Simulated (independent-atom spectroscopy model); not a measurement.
## Microprobe k-ratios of SrNbO₃

Material: SrNbO₃, density 5.686 g/cm³ (from a DFT-relaxed cell). k-ratios are calculated against notional pure-element standards by Monte Carlo with 8000 tracks; absorption is included, secondary fluorescence is not, and H to Be give no line. Absorption of lines under 1 keV comes from tables that are poor there, so their k-ratios are uncertain by tens of per cent; lines near an edge of the matrix are ill-defined too.

Beam 10 keV at normal incidence, take-off angle 40°.

| line | mass share (%) | k-ratio | k / mass fraction | escaping fraction | mean depth (nm) |
| --- | --- | --- | --- | --- | --- |
| Sr Lα | 38.3 | 0.347 | 0.91 | 0.88 | 150 |
| Nb Lα | 40.7 | 0.340 | 0.84 | 0.83 | 140 |
| O Kα | 21.0 | 0.0918 | 0.44 | 0.28 | 170 |

Run: 0.34 s of CPU time on 1 thread of Intel(R) Xeon(R) Processor @ 2.60GHz (shared host), peak memory 0.87 GiB. The time includes the standards where they had not yet been cached.
